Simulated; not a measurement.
ZrO₂ in space group P4_2/nmc (No. 137; Zr on 2a, O on 4d) at seven volumes, DFT-LDA with PAW potentials, shape and atoms relaxed at each. One row is withheld.

```
V (Å³/atom)  P (GPa)  gap on the k-mesh (eV)
-----------  -------  ----------------------
9.815          24.83                    3.73
10.138         14.99                    3.88
10.462             ?                       ?
10.785          0.00                    3.99
11.109         -5.58                    3.99
11.433        -10.09                    3.96
11.756        -13.66                    3.95
```

Q: Fit the shown pressures and predict the withheld one.

A: P = (3/2)B₀(x^(7/2) − x^(5/2))[1 + (3/4)(B′ − 4)(x − 1)] with x = (V₀/V)^(2/3). Least squares on the six rows gives V₀ = 10.785 Å³/atom, B₀ = 203 GPa, B′ = 5.62. At V = 10.462, x = 1.0205 and P = 6.72 GPa. The run itself gave 6.79 GPa.

Q: Do the same for the gap.

A: A parabola in y = ln(V/V₀) gives E_g = 3.98 + (0.9)y + (-17)y² eV; at y = -0.0304 that is 3.94 eV. The run gave 3.95 eV.

This is a known high-temperature phase of the composition, computed here at zero temperature. The cell was relaxed with LDA under the symmetry of its start; its stability against distortions is not shown here. The run is not spin-polarised. Scalar-relativistic: spin–orbit coupling is off unless named, which matters more the heavier the elements.

Potentials: the earlier of the program's two PAW sets. The files were generated under PBE; for other functionals the program regenerates the frozen cores, and for LDA and PBEsol the local potential too.
